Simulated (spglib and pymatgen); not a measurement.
An unreduced description of a crystal follows.

```xyz
6
Lattice="0.5119 3.9975 0.9007 6.1327 2.0376 6.4046 6.1732 -5.2107 0.6835" Properties=species:S:1:pos:R:3 pbc="T T T"
Cl     9.6050    -2.1823     5.4561
Cl     1.7707     1.7545     1.9033
F      5.8260    -1.0266     2.4747
F      6.0617     4.5963     5.7855
Sr     4.7416     1.2154     2.6074
Sr     7.1461     2.3543     5.6528
```

Problem. Find the space group, the conventional cell and the occupied Wyckoff positions.

Solution. Tetragonal, point group 4/mmm, Pearson symbol tP6; the primitive cell holds 6 atoms. Sites, in one of the equivalent choices of origin:

Space group P4/nmm, origin choice 1 (No. 129); a = b = 4.130 Å, c = 6.977 Å, α = β = γ = 90.00°

```
atom  site  symmetry       x       y       z
----  ----  --------  ------  ------  ------
Sr      2c       4mm  0.5000  0.0000  0.2005
Cl      2c       4mm  0.0000  0.5000  0.3551
F       2a      -4m2  0.0000  0.0000  0.0000
```

Structure: Materials Project mp-22957, relaxed with DFT. Analysis: spglib and pymatgen, 0.01 Å.
